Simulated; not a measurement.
Input:

Input:
```yaml
crystal:
  lattice:
    - [0.0, 2.0414244717, 2.0414244717]
    - [2.0414244717, 0.0, 2.0414244717]
    - [2.0414244717, 2.0414244717, 0.0]
  atoms:
    - { symbol: Au, position: [0.0, 0.0, 0.0] }
kpoints:
  mp_grid: { grid: [17, 17, 17] }
basis: { xc_grid: 2 }
hamiltonian:
  xc: pbesol
  pseudopotentials: { kind: paw }
scf:
  occupations: { method: gaussian, width: 0.1 }
relax:
  f_tol: 0.01
  max_steps: 60
  cell: { stress_tol: 0.015 }
output: { eigenvalues: true }
```

Output (shortened):

```
Pseudopotential: Au, paw, valence charge 19
Functional definition: PBEsol
Crystal: 1 atoms, lattice volume = 17.015 Å³
Basis set: ecut = 420 eV, 331 PW (Γ), exchange–correlation on 40×40×40 points (8 copies of the dense FFT grid, shifted against one another)
Bands: 14, of which v1, the nominal top of the filled ones, is band 10 counted from 1 (9 counted from 0)
Symmetry: 48 space group operations
Space group: Fm-3m (ITA 225), of the structure as read, at distance tolerance 2.6e-5 Å
k-points: 165 of 4913
SCF iter   1: F=—  HF=-13007.101579 eV  |F-HF|=—  |Δ(HF+E_count)|=         —  Δρ=6.51e-3  dr2=6.79e-3  ethr=1.77e-3  ⟨swp⟩=4.6  Hψ=11555  notcnv=0
preconditioner: auto → none
SCF iter   2: F=—  HF=-13007.099992 eV  |F-HF|=—  |Δ(HF+E_count)|=   1.59e-3  Δρ=2.85e-3  dr2=1.22e-3  ethr=3.57e-5  ⟨swp⟩=1.0  Hψ=3630  notcnv=0
SCF iter   3: F=—  HF=-13007.099651 eV  |F-HF|=—  |Δ(HF+E_count)|=   3.41e-4  Δρ=4.26e-4  dr2=1.21e-5  ethr=6.40e-6  ⟨swp⟩=2.0  Hψ=3056  notcnv=0
SCF iter   4: F=—  HF=-13007.099655 eV  |F-HF|=—  |Δ(HF+E_count)|=   3.57e-6  Δρ=4.34e-5  dr2=1.35e-7  ethr=6.34e-8  ⟨swp⟩=2.6  Hψ=3599  notcnv=0
iter 5 did not close the SCF: its close was put off for the readings that it lacked (scf_convergence_deferred on its scf_iter line)
SCF iter   5: F=-13007.099655 eV  HF=-13007.099655 eV  |F-HF|=7.37e-10  |Δ(HF+E_count)|=   1.42e-7  Δρ=3.65e-6  dr2=1.47e-9  ethr=7.11e-10  ⟨swp⟩=2.7  Hψ=3821  notcnv=0
SCF iter   6: F=-13007.099655 eV  HF=-13007.099655 eV  |F-HF|=4.37e-11  |Δ(HF+E_count)|=  2.36e-10  Δρ=6.38e-7  dr2=5.96e-11  ethr=7.71e-12  ⟨swp⟩=2.4  Hψ=7369  notcnv=0
SCF 1 converged in 6 iterations: F = -13007.099655 eV  dr2 = 5.96e-11
relax step   1: F+E_penalty+E_count = -13007.09965488 eV  Δ(F+E_penalty+E_count) = +0.000e0 eV  max|allowed force component| = 0.000e0 eV/Å  Δτ_max = 0.0000 Å  P = -0.141 GPa  Ω = 17.015 Å³  (6 SCF iters, dr2 threshold 1.00e-7 eV, accepted)
Crystal: 1 atoms, lattice volume = 16.975 Å³
iter 1 solved again at ethr=1.67e-8 eV; its pass at ethr=3.10e-3 eV (dr2=3.18e-6 eV) is discarded
SCF iter   1: F=—  HF=-13007.099654 eV  |F-HF|=—  |Δ(HF+E_count)|=         —  Δρ=1.69e-4  dr2=4.93e-6  ethr=1.67e-8  ⟨swp⟩=2.1  Hψ=14935  notcnv=0
preconditioner: auto → none
SCF iter   2: F=—  HF=-13007.099652 eV  |F-HF|=—  |Δ(HF+E_count)|=   1.92e-6  Δρ=7.51e-5  dr2=3.96e-7  ethr=1.67e-8  ⟨swp⟩=2.0  Hψ=3200  notcnv=0
SCF iter   3: F=—  HF=-13007.099652 eV  |F-HF|=—  |Δ(HF+E_count)|=   1.23e-7  Δρ=2.94e-5  dr2=6.79e-8  ethr=2.63e-10  ⟨swp⟩=4.9  Hψ=9783  notcnv=0
SCF iter   4: F=-13007.099652 eV  HF=-13007.099652 eV  |F-HF|=6.31e-10  |Δ(HF+E_count)|=   1.13e-8  Δρ=7.84e-6  dr2=4.29e-9  ethr=2.63e-10  ⟨swp⟩=3.3  Hψ=6679  notcnv=0
SCF 2 converged in 4 iterations: F = -13007.099652 eV  dr2 = 4.29e-9
relax step   2: F+E_penalty+E_count = -13007.09965159 eV  Δ(F+E_penalty+E_count) = +3.287e-6 eV  max|allowed force component| = 0.000e0 eV/Å  Δτ_max = 0.0000 Å  P = +0.262 GPa  Ω = 16.975 Å³  energy of the carried Pulay correction = +1.137e-5 eV  (4 SCF …
Crystal: 1 atoms, lattice volume = 17.001 Å³
iter 1 solved again at ethr=6.24e-9 eV; its pass at ethr=3.10e-3 eV (dr2=1.19e-6 eV) is discarded
SCF iter   1: F=—  HF=-13007.099666 eV  |F-HF|=—  |Δ(HF+E_count)|=         —  Δρ=1.05e-4  dr2=1.95e-6  ethr=6.24e-9  ⟨swp⟩=2.0  Hψ=14950  notcnv=0
preconditioner: auto → none
SCF iter   2: F=—  HF=-13007.099665 eV  |F-HF|=—  |Δ(HF+E_count)|=   1.13e-6  Δρ=4.55e-5  dr2=1.51e-7  ethr=6.24e-9  ⟨swp⟩=2.0  Hψ=3215  notcnv=0
SCF iter   3: F=—  HF=-13007.099665 eV  |F-HF|=—  |Δ(HF+E_count)|=   4.91e-8  Δρ=1.77e-5  dr2=2.44e-8  ethr=7.92e-10  ⟨swp⟩=2.8  Hψ=3849  notcnv=0
SCF iter   4: F=—  HF=-13007.099665 eV  |F-HF|=—  |Δ(HF+E_count)|=   4.86e-9  Δρ=3.74e-6  dr2=9.45e-10  ethr=1.29e-10  ⟨swp⟩=1.0  Hψ=2313  notcnv=0
SCF iter   5: F=—  HF=-13007.099665 eV  |F-HF|=—  |Δ(HF+E_count)|=  7.46e-11  Δρ=3.79e-7  dr2=8.04e-12  ethr=4.97e-12  ⟨swp⟩=2.0  Hψ=2484  notcnv=0
SCF iter   6: F=-13007.099665 eV  HF=-13007.099665 eV  |F-HF|=1.82e-12  |Δ(HF+E_count)|=  7.28e-12  Δρ=2.76e-8  dr2=4.99e-14  ethr=1.00e-12  ⟨swp⟩=4.1  Hψ=7747  notcnv=0
SCF 3 converged in 6 iterations: F = -13007.099665 eV  dr2 = 4.99e-14
relax step   3: F+E_penalty+E_count = -13007.09966503 eV  Δ(F+E_penalty+E_count) = -1.015e-5 eV  max|allowed force component| = 0.000e0 eV/Å  Δτ_max = 0.0000 Å  P = -0.001 GPa  Ω = 17.001 Å³  energy of the carried Pulay correction = +3.995e-6 eV  (6 SCF iters, accepted)
Crystal: 1 atoms, lattice volume = 17.001 Å³
iter 1 solved again at ethr=3.30e-9 eV; its pass at ethr=3.10e-3 eV (dr2=6.27e-7 eV) is discarded
SCF iter   1: F=—  HF=-13007.099660 eV  |F-HF|=—  |Δ(HF+E_count)|=         —  Δρ=2.67e-6  dr2=2.05e-10  ethr=3.30e-9  ⟨swp⟩=3.5  Hψ=18549  notcnv=0
preconditioner: auto → none
SCF iter   2: F=—  HF=-13007.099659 eV  |F-HF|=—  |Δ(HF+E_count)|=   6.03e-7  Δρ=1.24e-6  dr2=4.18e-11  ethr=1.08e-12  ⟨swp⟩=2.0  Hψ=3897  notcnv=0
SCF iter   3: F=—  HF=-13007.099659 eV  |F-HF|=—  |Δ(HF+E_count)|=  2.36e-11  Δρ=3.65e-7  dr2=1.05e-11  ethr=2.20e-13 (applied; sched 1.00e-12)  ⟨swp⟩=2.3  Hψ=3341  notcnv=0
SCF iter   4: F=-13007.099659 eV  HF=-13007.099659 eV  |F-HF|=3.64e-12  |Δ(HF+E_count)|=  7.28e-12  Δρ=6.90e-8  dr2=1.81e-13  ethr=1.00e-12  ⟨swp⟩=3.0  Hψ=9155  notcnv=0
SCF 4 converged in 4 iterations: F = -13007.099659 eV  dr2 = 1.81e-13
relax step   4: F+E_penalty+E_count = -13007.09965917 eV  Δ(F+E_penalty+E_count) = +5.861e-6 eV  max|allowed force component| = 0.000e0 eV/Å  Δτ_max = 0.0000 Å  P =  0.000 GPa  Ω = 17.001 Å³  stress off target by 7.39e-5 GPa  SCF on the basis re-selected at …
basis re-selected at this cell: Δ(F+E_penalty+E_count) = +5.861e-6 eV, ΔP = +0.000 GPa vs the last step
SCF converged after 4 iterations
Stability not checked: this state was not tested for a lower state beside it, because too few of the mixer's solves of this state at the end of the SCF gave a …
Free energy (F): -13007.099659 eV
Harris-Foulkes:  -13007.099659 eV  (|F-HF|=3.64e-12)
Internal energy: -13007.097590 eV  (E = F + TS)
E sigma→0 (E₀):  -13007.098624 eV
Entropy (-TS):   -0.002069 eV (-2.069 meV/atom)
Fermi energy:    20.642524 eV
--- Per-component energies (eV) ---
  E_band       = -209.343803
  E_kinetic    = 604.640808
  E_local      = -1702.282033  (includes V_loc(G=0)·N_el)
  E_nonlocal   = 77.620017
  E_hartree    = 724.436334
  E_xc         = -226.620191
  E_vxc        = -274.660014  (∫ρ·V_xc dr)
  E_paw        = -9565.692693  (= ΣΔE_a)
  E_vpaw       = -363.536671  (= ΣTr[D̂ρ^β])
  E_aug_tail   = 0.001435  (compensation charges beyond the density's cutoff)
  E_ewald      = -2919.510745
  E_core_change = 0.309479  (= ΣΔE_core)
  E_smearing   = -0.002069  (= −TS)
  E_closure    = 0.000000  (closes the sum)
  Σ components = -13007.099659   (vs F -13007.099659, Δ=0.00e0)
  [band-id]    e_kinetic+e_local+e_nonlocal+2·e_hartree+e_vxc+e_vpaw+e_augmentation_tail = -209.343790   (vs E_band -209.343803, Δ=1.28e-5)
--- Forces (eV/Å), atoms counted from 1 ---
  atom   1  Au     0.00000000     0.00000000     0.00000000
  max |Σ_I F_I| component: 0.0 eV/Å
--- Stress (GPa, compression-positive) ---
       -0.000074       0.000000       0.000000
        0.000000      -0.000074       0.000000
        0.000000       0.000000      -0.000074
  P = ⅓ Tr σ = -0.0001 GPa (-0.001 kbar)
--- Band table (eV; the first three rows and the last of 165) ---
  k-point 0: bands = ["-84.9877", "-36.2853", "-36.2853", "-36.2853", "10.5569", "15.8187", "15.8187", "15.8187", "17.3603", "17.3603", "34.9274", "38.9382", "38.9382", "38.9382"]
  k-point 1: bands = ["-84.9873", "-36.2928", "-36.2864", "-36.2864", "10.6785", "15.7781", "15.8610", "15.8610", "17.3408", "17.3408", "35.0719", "38.1577", "39.0836", "39.0836"]
  k-point 2: bands = ["-84.9861", "-36.3145", "-36.2897", "-36.2897", "11.0322", "15.6772", "15.9693", "15.9693", "17.3036", "17.3036", "35.3812", "36.5889", "39.4924", "39.4924"]
  k-point 164: bands = ["-84.9719", "-36.4405", "-36.4271", "-36.3701", "14.5310", "15.1601", "15.4913", "17.2294", "18.8566", "24.8273", "26.6756", "27.2194", "30.1429", "42.6717"]
--- Relaxed structure (3 steps of the walk, 2 accepted, 1 SCFs on fresh bases) ---
  F+E_penalty+E_count = -13007.09965917 eV   max|allowed force component| = 0.000e0 eV/Å   (the final SCF, on the basis selected at the relaxed cell)
  cell:  # Å, volume = 17.0010 Å³
    - [0.0, 2.040869370449096, 2.040869370449096]
    - [2.040869370449096, 0.0, 2.040869370449096]
    - [2.040869370449096, 2.040869370449096, 0.0]
  atoms:
    - { symbol: Au, position: [0.0, 0.0, 0.0] }
```

Cost: about 11 core-seconds (a rough figure) on shared cores.

The cell was relaxed with PBEsol under the symmetry of its start. Spin–orbit coupling is left out wherever it is not named.

Potentials: the later of the program's two PAW sets.

The program is a plane-wave DFT code.
